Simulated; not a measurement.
A plane-wave DFT run (scalar-relativistic PAW potentials unless the input names others): input and command.

```yaml
crystal:
  lattice:
    - [3.8443971535, 0.0, 0.0]
    - [0.0, 3.8443971535, 0.0]
    - [0.0, 0.0, 8.5150445042]
  atoms:
    - { symbol: Hf, position: [0.5, 0.0, 0.7403863594] }
    - { symbol: Hf, position: [0.0, 0.5, 0.2596136406] }
    - { symbol: Ga, position: [0.5, 0.5, 0.0] }
    - { symbol: Sb, position: [0.5, 0.0, 0.3850967592] }
    - { symbol: Sb, position: [0.0, 0.5, 0.6149032408] }
    - { symbol: Sb, position: [0.0, 0.0, 0.0] }
basis:
  ecutwfc: 420
  ecutrho_ratio: 2
kpoints:
  mp_grid: { grid: [10, 10, 4] }
hamiltonian:
  xc: lda
scf:
  occupations: { method: gaussian, width: 0.1 }
  max_iter: 75
output:
  forces: true
  eigenvalues: true
  stress: true
```

```bash
dft run input.yaml --threads 1 --pin off --max-ram 2560MiB --backend cpu --events-out ev --progress --plain --runs-dir out
```

Abridged log:
```
Basis set: ecut = 420 eV, 2453 PW (Γ)
Bands: 66, of which v1, the nominal top of the filled ones, is band 55 counted from 1 (54 counted from 0)
Symmetry: 8 space group operations
k-points: 63 of 400 (time reversal used)
SCF iter   1: F=—  HF=-53671.382174 eV  |F-HF|=—  |Δ(HF+E_count)|=         —  Δρ=7.42e-3  dr2=4.58e-2  ethr=1.77e-3  ⟨swp⟩=6.0  Hψ=14243  notcnv=0  defer=11
SCF iter   2: F=—  HF=-53671.373997 eV  |F-HF|=—  |Δ(HF+E_count)|=   8.18e-3  Δρ=3.84e-3  dr2=1.75e-2  ethr=4.17e-5  ⟨swp⟩=2.2  Hψ=6398  notcnv=0  defer=17
SCF iter   3: F=—  HF=-53671.371827 eV  |F-HF|=—  |Δ(HF+E_count)|=   2.17e-3  Δρ=1.18e-3  dr2=4.42e-3  ethr=1.59e-5  ⟨swp⟩=2.3  Hψ=6260  notcnv=0  defer=17
SCF iter   4: F=—  HF=-53671.370653 eV  |F-HF|=—  |Δ(HF+E_count)|=   1.17e-3  Δρ=4.67e-4  dr2=1.40e-3  ethr=4.02e-6  ⟨swp⟩=2.0  Hψ=5956  notcnv=0  defer=17
SCF iter   5: F=—  HF=-53671.370425 eV  |F-HF|=—  |Δ(HF+E_count)|=   2.28e-4  Δρ=2.50e-4  dr2=1.50e-4  ethr=1.27e-6  ⟨swp⟩=2.0  Hψ=4535  notcnv=0  defer=17
SCF iter   6: F=—  HF=-53671.370411 eV  |F-HF|=—  |Δ(HF+E_count)|=   1.44e-5  Δρ=1.35e-4  dr2=3.55e-5  ethr=1.36e-7  ⟨swp⟩=2.0  Hψ=5963  notcnv=0  defer=17
SCF iter   7: F=—  HF=-53671.370383 eV  |F-HF|=—  |Δ(HF+E_count)|=   2.79e-5  Δρ=4.49e-5  dr2=3.60e-6  ethr=3.23e-8  ⟨swp⟩=2.0  Hψ=5972  notcnv=0  defer=19
SCF iter   8: F=—  HF=-53671.370382 eV  |F-HF|=—  |Δ(HF+E_count)|=   4.79e-7  Δρ=1.31e-5  dr2=3.34e-7  ethr=3.27e-9  ⟨swp⟩=2.0  Hψ=7416  notcnv=0  defer=19
SCF iter   9: F=-53671.370382 eV  HF=-53671.370382 eV  |F-HF|=1.31e-8  |Δ(HF+E_count)|=   8.87e-8  Δρ=2.85e-6  dr2=1.88e-8  ethr=9.09e-11  ⟨swp⟩=9.1  Hψ=16800  notcnv=0
SCF 1 converged in 9 iterations: F = -53671.370382 eV  dr2 = 1.88e-8
SCF converged after 9 iterations
Free energy (F): -53671.370382 eV
Harris-Foulkes:  -53671.370382 eV  (|F-HF|=1.31e-8)
Internal energy: -53671.356375 eV  (E = F + TS)
E sigma→0 (E₀):  -53671.363379 eV
Entropy (-TS):   -0.014007 eV (-2.335 meV/atom)
Fermi energy:    15.748318 eV
--- Forces (eV/Å), atoms counted from 1 ---
  atom   1  Hf     0.00000000     0.00000000    -0.00040514
  atom   2  Hf     0.00000000     0.00000000     0.00040514
  atom   3  Ga     0.00000000     0.00000000     0.00000000
  atom   4  Sb     0.00000000     0.00000000     0.00099354
  atom   5  Sb     0.00000000     0.00000000    -0.00099354
  atom   6  Sb     0.00000000     0.00000000     0.00000000
--- Stress (GPa, compression-positive) ---
        0.125123       0.000000       0.000000
        0.000000       0.125123       0.000000
        0.000000       0.000000       0.117672
  P = ⅓ Tr σ = 0.1226 GPa (1.226 kbar)
```

Find the fault.

The fault is a density cutoff too low for products of the waves, which reach up to 4 times the waves' cutoff (basis.ecutrho_ratio: not typed → 2, the first being the value of the sound run). Setting it back cures it. The log, from which this was withheld above, says: «Warning: basis.ecutrho_ratio = 2 (ecutrho = 840 eV) is below the records' recommended 1680 eV» «settings of this run that can trade accuracy for cost: basis.ecutrho_ratio < 4. Do not mix this run's numbers with those of runs without the same settings; the input reference describes each key» The run converged all the same, with an energy at zero smearing 2.66 meV/atom below the reference's, pressure 0.12 GPa, largest force 0.001 eV/Å, no gap on the mesh, so convergence alone doesn't show that an input is right. A reference run on usual settings, whose relaxation ended at this geometry, converged, and the end of its own relaxation has pressure 0.01 GPa, largest force 0.001 eV/Å, no gap on the mesh.

Time: 56 s on 1 thread of Arm Neoverse V1 (shared host), peak memory 0.59 GiB.